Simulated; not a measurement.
Ti₃AlC₂ in space group P6_3/mmc (No. 194; Ti on 4f, Ti on 2a, Al on 2b, C on 4f) at seven volumes, the unnamed program at the PBEsol level (PAW), shape and atoms relaxed at each. One row is withheld.

```tsv
V (Å³/atom)	P (GPa)
11.304	19.32
11.677	?
12.050	5.45
12.422	0.00
12.795	-4.62
13.168	-8.52
13.540	-11.79
```

### Question
Fit the shown pressures and predict the withheld one.

### Answer
Third-order Birch–Murnaghan: P = (3/2)B₀(x^(7/2) − x^(5/2))[1 + (3/4)(B′ − 4)(x − 1)] with x = (V₀/V)^(2/3). Least squares on the six rows gives V₀ = 12.423 Å³/atom, B₀ = 166.0 GPa, B′ = 4.44. At V = 11.677, x = 1.0421 and P = 11.80 GPa. The run itself gave 11.83 GPa.

The first step of the workflow began from a Materials Project structure, measured or hypothetical; the Crystallography Open Database files this formula in space group No. 194, but the cells were not matched. Its standing as an ambient phase is unchecked. The cell was relaxed with PBEsol under the symmetry of its start; whether a distortion lowers the energy is not shown. The run is not spin-polarised.

Potentials: the earlier of the program's two PAW sets. The files were generated under PBE; for other functionals the program regenerates the frozen cores, and for LDA and PBEsol the local potential too.
